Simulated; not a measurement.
Input:

Input:
```yaml
crystal:
  lattice:
    - [-2.9580038698, 2.9580038698, 5.5523917165]
    - [2.9580038698, -2.9580038698, 5.5523917165]
    - [2.9580038698, 2.9580038698, -5.5523917165]
  atoms:
    - { symbol: Ag, position: [0.0, 0.0, 0.0] }
    - { symbol: Ag, position: [0.75, 0.25, 0.5] }
    - { symbol: Ga, position: [0.5, 0.5, 0.0] }
    - { symbol: Ga, position: [0.25, 0.75, 0.5] }
    - { symbol: Se, position: [0.375, 0.4001110285, 0.5251110285] }
    - { symbol: Se, position: [0.5998889715, 0.125, 0.9748889715] }
    - { symbol: Se, position: [0.875, 0.8498889715, 0.4748889715] }
    - { symbol: Se, position: [0.1501110285, 0.625, 0.0251110285] }
kpoints:
  mp_grid: { grid: [6, 6, 6] }
basis: { xc_grid: 2 }
hamiltonian:
  xc: pbesol
  pseudopotentials: { kind: paw }
scf:
  occupations: { method: fixed }
output:
  optics: { e_range: [0.0, 15.0], de: 0.05, sigma: 0.1, bands: { spectra_wanted_up_to: 12 eV } }
```

Output (shortened):

```
output.optics: the spectra are integrated over the Brillouin zone by k·p interpolation around the k-points, where levels, occupations, output.optics.sigma and …
Pseudopotential: Ag, paw, valence charge 19
Pseudopotential: Ga, paw, valence charge 13
Pseudopotential: Se, paw, valence charge 16
Functional definition: PBEsol
Crystal: 8 atoms, lattice volume = 194.329 Å³
Basis set: ecut = 420 eV, 3763 PW (Γ), exchange–correlation on 96×96×96 points (8 copies of the dense FFT grid, shifted against one another)
Bands: 77, of which v1, the nominal top of the filled ones, is band 64 counted from 1 (63 counted from 0)
Symmetry: 8 space group operations
Space group: I-42d (ITA 122), of the structure as read, at distance tolerance 5.8e-5 Å
k-points: 30 of 216 (time reversal used)
SCF iter   1: F=—  HF=-44231.023134 eV  |F-HF|=—  |Δ(HF+E_count)|=         —  Δρ=4.60e-3  dr2=4.57e-2  ethr=1.77e-3  ⟨swp⟩=5.0  Hψ=6479  notcnv=0  defer=327
preconditioner: auto → Resta (q_TF=auto, 2.545 Å⁻¹)
SCF iter   2: F=—  HF=-44231.013885 eV  |F-HF|=—  |Δ(HF+E_count)|=   9.25e-3  Δρ=1.41e-3  dr2=4.38e-3  ethr=3.57e-5  ⟨swp⟩=2.3  Hψ=4526  notcnv=0  defer=330
SCF iter   3: F=—  HF=-44231.013287 eV  |F-HF|=—  |Δ(HF+E_count)|=   5.98e-4  Δρ=6.89e-4  dr2=1.17e-3  ethr=3.42e-6  ⟨swp⟩=2.0  Hψ=2654  notcnv=0  defer=330
SCF iter   4: F=—  HF=-44231.013285 eV  |F-HF|=—  |Δ(HF+E_count)|=   2.38e-6  Δρ=1.82e-4  dr2=8.74e-5  ethr=9.10e-7  ⟨swp⟩=2.0  Hψ=2833  notcnv=0  defer=330
SCF iter   5: F=—  HF=-44231.013324 eV  |F-HF|=—  |Δ(HF+E_count)|=   3.90e-5  Δρ=7.64e-5  dr2=1.55e-5  ethr=6.83e-8  ⟨swp⟩=2.0  Hψ=3766  notcnv=0  defer=224
SCF iter   6: F=—  HF=-44231.013345 eV  |F-HF|=—  |Δ(HF+E_count)|=   2.08e-5  Δρ=3.41e-5  dr2=2.14e-6  ethr=1.21e-8  ⟨swp⟩=2.0  Hψ=3166  notcnv=0  defer=224
SCF iter   7: F=—  HF=-44231.013361 eV  |F-HF|=—  |Δ(HF+E_count)|=   1.63e-5  Δρ=1.46e-5  dr2=3.01e-7  ethr=1.68e-9  ⟨swp⟩=2.0  Hψ=3166  notcnv=0  defer=224
SCF iter   8: F=—  HF=-44231.013361 eV  |F-HF|=—  |Δ(HF+E_count)|=   3.72e-7  Δρ=3.94e-6  dr2=2.52e-8  ethr=2.35e-10  ⟨swp⟩=2.0  Hψ=3166  notcnv=0  defer=224
SCF iter  11: F=-44231.013361 eV  HF=-44231.013361 eV  |F-HF|=1.46e-11  |Δ(HF+E_count)|=  5.09e-11  Δρ=3.58e-8  dr2=3.51e-12  ethr=1.00e-12  ⟨swp⟩=9.2  Hψ=8592  notcnv=0
SCF 1 converged in 11 iterations: F = -44231.013361 eV  dr2 = 3.51e-12
NSCF: frozen V_eff on 30 k-points
Optics k sum: 0 of 30 k-points
Optics k sum: 2 of 30 k-points
Optics k sum: 3 of 30 k-points
Optics k sum: 5 of 30 k-points
Optics k sum: 6 of 30 k-points
Optics k sum: 8 of 30 k-points
Optics k sum: 9 of 30 k-points
Optics k sum: 11 of 30 k-points
Optics k sum: 12 of 30 k-points
Optics k sum: 14 of 30 k-points
Optics k sum: 15 of 30 k-points
Optics k sum: 17 of 30 k-points
Optics k sum: 18 of 30 k-points
Optics k sum: 20 of 30 k-points
Optics k sum: 21 of 30 k-points
Optics k sum: 23 of 30 k-points
Optics k sum: 24 of 30 k-points
Optics k sum: 26 of 30 k-points
Optics k sum: 27 of 30 k-points
Optics k sum: 29 of 30 k-points
Optics k sum: 30 of 30 k-points
Optics k sum: 0 of 30 k-points
Optics k sum: 2 of 30 k-points
Optics k sum: 3 of 30 k-points
Optics k sum: 5 of 30 k-points
Optics k sum: 6 of 30 k-points
Optics k sum: 8 of 30 k-points
Optics k sum: 9 of 30 k-points
Optics k sum: 11 of 30 k-points
Optics k sum: 12 of 30 k-points
Optics k sum: 14 of 30 k-points
Optics k sum: 15 of 30 k-points
Optics k sum: 17 of 30 k-points
Optics k sum: 18 of 30 k-points
Optics k sum: 20 of 30 k-points
Optics k sum: 21 of 30 k-points
Optics k sum: 23 of 30 k-points
Optics k sum: 24 of 30 k-points
Optics k sum: 26 of 30 k-points
Optics k sum: 27 of 30 k-points
Optics k sum: 29 of 30 k-points
Optics k sum: 30 of 30 k-points
Optics k sum: 0 of 30 k-points
Optics k sum: 2 of 30 k-points
Optics k sum: 3 of 30 k-points
Optics k sum: 5 of 30 k-points
Optics k sum: 6 of 30 k-points
Optics k sum: 8 of 30 k-points
Optics k sum: 9 of 30 k-points
Optics k sum: 11 of 30 k-points
Optics k sum: 12 of 30 k-points
Optics k sum: 14 of 30 k-points
Optics k sum: 15 of 30 k-points
Optics k sum: 17 of 30 k-points
Optics k sum: 18 of 30 k-points
Optics k sum: 20 of 30 k-points
Optics k sum: 21 of 30 k-points
Optics k sum: 23 of 30 k-points
Optics k sum: 24 of 30 k-points
Optics k sum: 26 of 30 k-points
Optics k sum: 27 of 30 k-points
Optics k sum: 29 of 30 k-points
Optics k sum: 30 of 30 k-points
NSCF: frozen V_eff on 1 k-points
NSCF: frozen V_eff on 1 k-points
NSCF: frozen V_eff on 1 k-points
output.optics: what the bands over the 116 summed would add to eps1, eps2 and the energy-loss function is held between a lower and an upper bound (8 Lanczos …
SCF converged after 11 iterations
Free energy (F): -44231.013361 eV
Harris-Foulkes:  -44231.013361 eV  (|F-HF|=1.46e-11)
Internal energy: -44231.013361 eV  (E = F + TS)
E sigma→0 (E₀):  -44231.013361 eV
Fermi energy:    8.088894 eV
--- Per-component energies (eV) ---
  E_band       = -2433.424890
  E_kinetic    = 1761.161442
  E_local      = -20495.043969  (includes V_loc(G=0)·N_el)
  E_nonlocal   = -1347.302168
  E_hartree    = 9702.755803
  E_xc         = -914.936532
  E_vxc        = -973.782593  (∫ρ·V_xc dr)
  E_paw        = -19045.973981  (= ΣΔE_a)
  E_vpaw       = -783.967283  (= ΣTr[D̂ρ^β])
  E_aug_tail   = -0.001956  (compensation charges beyond the density's cutoff)
  E_ewald      = -13898.077236
  E_core_change = 6.405235  (= ΣΔE_core)
  E_smearing   =  0.000000  (= −TS)
  E_closure    = 0.000000  (closes the sum)
  Σ components = -44231.013361   (vs F -44231.013361, Δ=0.00e0)
  [band-id]    e_kinetic+e_local+e_nonlocal+2·e_hartree+e_vxc+e_vpaw+e_augmentation_tail = -2433.424922   (vs E_band -2433.424890, Δ=-3.24e-5)
--- Band table (eV; the first three rows and the last of 30) ---
  k-point 0: bands = ["-82.7136", "-82.7135", "-46.2580", "-46.2572", "-46.2389", "-46.2389", "-46.2386", "-46.2386", "-39.5180", "-39.5180", "-39.5180", "-39.5180", "-39.5151", "-39.5150", "-39.5149", "-39.5149", "-39.4587", "-39.4586", "-39.4585", …
  k-point 1: bands = ["-82.7136", "-82.7135", "-46.2579", "-46.2573", "-46.2389", "-46.2389", "-46.2386", "-46.2386", "-39.5180", "-39.5180", "-39.5180", "-39.5180", "-39.5151", "-39.5150", "-39.5149", "-39.5149", "-39.4587", "-39.4586", "-39.4586", …
  k-point 2: bands = ["-82.7136", "-82.7136", "-46.2578", "-46.2574", "-46.2388", "-46.2388", "-46.2387", "-46.2386", "-39.5181", "-39.5181", "-39.5180", "-39.5180", "-39.5150", "-39.5150", "-39.5149", "-39.5149", "-39.4586", "-39.4586", "-39.4586", …
  k-point 29: bands = ["-82.7136", "-82.7136", "-46.2576", "-46.2576", "-46.2390", "-46.2390", "-46.2385", "-46.2385", "-39.5180", "-39.5180", "-39.5180", "-39.5180", "-39.5150", "-39.5150", "-39.5149", "-39.5149", "-39.4586", "-39.4586", "-39.4585", …
```

Cost: about 18 core-minutes (a rough figure) on shared cores.

Symmetry was held in the PBEsol relaxation. No spin polarisation was allowed. Scalar-relativistic: spin–orbit coupling is off unless named, which matters more the heavier the elements.

Potentials: the later of the program's two PAW sets.

The program is a plane-wave DFT code.
